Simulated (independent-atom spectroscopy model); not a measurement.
## X-ray reflectivity of WSe₂ / IrO₂ / Pt / NbN / Al₂O₃

Calculated: specular X-ray reflectivity by Parratt recursion with Névot-Croce roughness and Henke factors; no beam divergence or background; θ is the grazing angle of incidence, not 2θ. Photon energy 17479.3 eV; layers from the top.

| layer | density (g/cm³) | thickness (nm) | roughness of its top (nm) |
| --- | --- | --- | --- |
| WSe₂ | 9.19 | 16.1 | 0.98 |
| IrO₂ | 10.47 | 30.1 | 0.57 |
| Pt | 21.03 | 5.17 | 0.91 |
| NbN | 8.24 | 5.66 | 0.2 |
| Al₂O₃ | 3.95 | substrate | 0.46 |

```
θ (°)  log₁₀ R
 0.06    -0.03
 0.07    -0.03
 0.08    -0.04
 0.09    -0.04
  0.1    -0.05
 0.11    -0.06
 0.12    -0.06
 0.13    -0.07
 0.14    -0.09
 0.15    -0.10
 0.16    -0.13
 0.17    -0.17
 0.18    -0.26
 0.19    -0.52
  0.2    -0.95
 0.21    -1.02
 0.22    -0.94
 0.23    -1.47
 0.24    -1.00
 0.25    -2.16
 0.26    -1.37
 0.27    -1.34
 0.28    -2.66
 0.29    -1.35
  0.3    -1.37
 0.31    -2.49
 0.32    -1.63
 0.33    -1.45
 0.34    -1.99
 0.35    -2.12
 0.36    -1.73
 0.37    -2.05
 0.38    -2.56
 0.39    -2.04
  0.4    -2.17
 0.41    -3.30
 0.42    -2.67
 0.43    -2.44
 0.44    -3.03
 0.45    -3.86
```

The reflectivity stays below one half from 0.19° on. Away from its ends the grid shows 8 minima deeper than 0.02 in log₁₀ R, and log₁₀ R is -3.9 at 0.45°. Above the critical angle this step would barely resolve the fastest fringes.
